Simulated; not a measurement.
Given:

YSi₂Pd₂:
```xyz
5
Lattice="-2.0766 2.0766 4.9911 2.0766 -2.0766 4.9911 2.0766 2.0766 -4.9911" Properties=species:S:1:pos:R:3 pbc="T T T"
Y      0.0000     0.0000     0.0000
Pd     0.0000     2.0766     2.4956
Pd     2.0766     0.0000     2.4956
Si     0.0000     0.0000     3.8254
Si     0.0000     0.0000     6.1568
```

This is the PBE-relaxed structure.

Question: All from DFT-PBE with PAW potentials, unless another level is named. Estimate the electronic character.

Answer: metallic (no gap).

Question: And the density of states at the Fermi level?

Answer: 0.46 states/eV per atom (mean over ±0.08 eV).

Question: Predict the formation energy from the elements (no fitted shifts).

Answer: -0.95 eV/atom.

Space group I4/mmm. The workflow started from an entry of the Crystallography Open Database (COD). Its standing as an ambient phase is unchecked. The PBE relaxation kept the symmetry of its start; its stability against distortions is not shown here. The run is not spin-polarised. The references are the lowest solids computed at this level, not always the standard phases. Spin–orbit coupling is left out wherever it is not named.

Potentials: the later of the program's two PAW sets.
